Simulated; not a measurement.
# Relaxation of NiAs-type PaS, step by step

Computed with an electronic-structure code (plane waves, PAW, 420 eV cutoff): PBEsol, scalar-relativistic, collinear spin, Γ-centred 6×6×4 mesh, 0.05 eV Gaussian smearing. The datasets are the program's generated set soft_2.

This is a trial structure: such lanthanide and actinide compounds mostly take the rock-salt structure.

```yaml
crystal:
  lattice:
    - [4.0755761725, 0.0, 0.0]
    - [-2.0377880863, 3.5295525005, 0.0]
    - [0.0, 0.0, 6.5737768014]
  atoms:
    - { symbol: Pa, position: [0.0, 0.0, 0.0], spin: 0.83 }
    - { symbol: Pa, position: [0.0, 0.0, 0.5], spin: 0.83 }
    - { symbol: S, position: [0.3333333333, 0.6666666667, 0.25] }
    - { symbol: S, position: [0.6666666667, 0.3333333333, 0.75] }
basis:
  ecutwfc: 420
  ecutrho_ratio: 4
kpoints:
  mp_grid: { grid: [6, 6, 4] }
hamiltonian:
  xc: pbesol
scf:
  occupations: { method: gaussian, width: 0.05 }
output:
  forces: true
  stress: true
  eigenvalues: true
  populations: true
magnetization:
  spin_polarized: true
relax:
  f_tol: 0.04
  max_steps: 40
  cell: { stress_tol: 0.4, fix: [volume] }
```

Launched as:
```sh
dft run input.yaml --threads 4 --pin off --max-ram 4096MiB --backend cpu --events-out ev --progress --plain --runs-dir out
```

Positions (Å) and forces (eV/Å) at the first step:

```xyz
4
Lattice="4.076 0.000 0.000 -2.038 3.530 0.000 0.000 0.000 6.574" Properties=species:S:1:pos:R:3:forces:R:3 pbc="T T T"
Pa    0.000    0.000    0.000    0.000    0.000    0.000
Pa    0.000    0.000    3.287    0.000    0.000    0.000
S     0.000    2.353    1.643    0.000    0.000    0.000
S     2.038    1.177    4.930    0.000    0.000    0.000
```

Question: Where does the relaxation end?

Answer: After 9 further evaluations the energy is 66.0 meV/atom lower and the largest force component 0.000 eV/Å; space group P6_3/mmc. The volume was held, and the pressure there is -14.8 GPa, so this isn't the equilibrium cell, whose volume is 20.1 against 23.6 Å³/atom here.
```xyz
4
Lattice="3.700 0.000 0.000 -1.850 3.204 0.000 0.000 0.000 7.977" Properties=species:S:1:pos:R:3 pbc="T T T"
Pa    0.000    0.000    0.000
Pa    0.000    0.000    3.989
S     0.000    2.136    1.994
S     1.850    1.068    5.983
```

The course:

```tsv
step	E − E(end) (meV/atom)	largest force component (eV/Å)	P (GPa)	a (Å)	b (Å)	c (Å)	accepted
1	66.04	0.000	-11.00	4.076	4.076	6.574	yes
2	64.56	0.000	-11.23	4.048	4.048	6.664	yes
3	59.32	0.000	-11.77	3.952	3.952	6.990	yes
4	37.89	0.000	-13.04	3.861	3.861	7.324	yes
5	12.67	0.000	-13.86	3.774	3.774	7.664	yes
6	4.79	0.000	-15.27	3.692	3.692	8.012	yes
7	4.03	0.000	-14.87	3.712	3.712	7.925	yes
8	0.41	0.000	-14.64	3.712	3.712	7.925	yes
9	0.00	0.000	-14.85	3.700	3.700	7.977	yes
10	0.00	0.000	-14.85	3.700	3.700	7.977	yes
```

Late in the path the plane-wave basis is renewed for the changed cell, which shifts energy and pressure at the same geometry (Pulay error), so rows before the renewal hold an offset.

Step 6 in full:

```xyz
4
Lattice="3.692 0.000 0.000 -1.846 3.197 0.000 0.000 0.000 8.012" Properties=species:S:1:pos:R:3:forces:R:3 pbc="T T T"
Pa    0.000    0.000    0.000    0.000    0.000    0.000
Pa    0.000    0.000    4.006    0.000    0.000    0.000
S     0.000    2.131    2.003    0.000    0.000    0.000
S     1.846    1.066    6.009    0.000    0.000    0.000
```

Cost: 25 s on 4 threads of Arm Neoverse V2, on a shared host, peak memory 0.51 GiB.

Spin–orbit coupling, which matters for such heavy elements, is left out. Site moments are of spin, integrated over atomic spheres. Only parallel moments were tried, so the real magnetic order may be another. The k-mesh is coarse, so small energy differences aren't converged.
